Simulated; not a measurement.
A geometry of AlNi3 away from equilibrium: the start of the relaxation of a relaxed AlNi3 cell, doubled along one cell vector, shaken by Gaussian noise of σ = 0.08 Å a coordinate. Level of theory: PBE (plane waves to 420 eV, PAW, scalar-relativistic). Γ-centred k-mesh 9×5×7 on the run's cell (coarser than for final values), Fermi–Dirac smearing 0.05 eV.

```xyz
8
Lattice="4.1228 0.0000 0.0000 -4.1228 7.1408 0.0000 0.0000 0.0000 4.4487" Properties=species:S:1:pos:R:3 pbc="T T T"
Ni     0.0106    -0.0002     2.2540
Ni    -2.2188     3.6743     2.1577
Ni    -0.0902     2.4583     0.0173
Ni    -2.1321     5.9445     0.1086
Ni     1.9566     1.1084    -0.0585
Ni    -0.0373     4.7475    -0.0879
Al     0.0601     0.0392     0.0588
Al    -1.9808     3.4555     0.1068
```

Give the Cartesian forces on all atoms (eV/Å).


```csv
atom,Fx,Fy,Fz
Ni1,0.03,-0.11,0.47
Ni2,-0.54,0.54,2.25
Ni3,1.62,-1.39,0.08
Ni4,0.85,-0.84,0.41
Ni5,1.34,0.81,-0.44
Ni6,0.43,0.57,-0.34
Al7,-2.01,-0.40,-0.32
Al8,-1.73,0.82,-2.12
```

What is the pressure?

+1.5 GPa, compression positive.

How far above the relaxed end point is this geometry?

1.09 eV/atom; the path ends in Pmma (No. 51).

No spin polarisation in the result. A magnetic state may lie lower.

The end of the path is a generated cell of AlNi3: the first start was made by placing the elements on the sites of a structure type, and the end was not matched to a known phase here, so it may be hypothetical. Known forms of AlNi3 include space group No. 221.
